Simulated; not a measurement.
From formation energies to a reaction energy: Er3Se

Level of theory: DFT PBE, scalar-relativistic, plane waves, PAW, and for the lanthanide a 4f-in-core norm-conserving potential. Settings: cutoff 770 eV, Γ-centred meshes spaced at most about 0.3 Å⁻¹, and about 0.25 Å⁻¹ or finer for metals (2π included), Gaussian smearing. No spin polarisation.

Energies over the elements count from the elements' standard structures at the same level, with no fitted energy shifts.

These are static total energies at zero pressure. In ErSe Fm-3m an odd number of valence electrons (the lanthanide is held trivalent, its 4f shell in the core) allows no gap without spin; another valence of the lanthanide, a larger cell or a magnetic state could open one. The reference form of Se is held partly by dispersion forces, which this level lacks.

A trial structure of Er3Se (reached from: Zr3Sn type (Pm-3n); relaxed: space group Pm-3n (No. 223), a = 5.956 Å) has a formation energy of -0.377 eV/atom. At its composition the lowest mixture among the elements and 2 reference phases computed alike (others may be missing) consists of these:

```csv
phase,source,ΔE_f (eV/atom)
Er (solid),element,0.000
ErSe (Fm-3m),Materials Project,-1.700
```

Problem. Write the balanced decomposition and find its energy per atom, per formula unit and per mole of formula units.

Solution. Balancing Er and Se gives Er3Se → 2 Er + ErSe. The left side holds 4 atoms, and the products take 2/4 (Er) and 2/4 (ErSe) of them. The mixture therefore lies at 2/4 × (0.000) + 2/4 × (-1.700) = -0.850 eV/atom. The reaction energy is -0.850 − (-0.377) = -0.473 eV/atom. Times 4 atoms that is -1.892 eV per Er3Se, and times 96.485 it is -183 kJ per mole of Er3Se. Decomposition is downhill, so the trial structure is unstable against this mixture.

The lanthanide is trivalent by construction, without f bands, f moments or other valences. The reference runs of the other elements, and any phases without the lanthanide, used 420 eV, which shifts energies against them by under 10 meV/atom. The lanthanide's reference is the lowest of its hcp, dhcp and fcc cells.
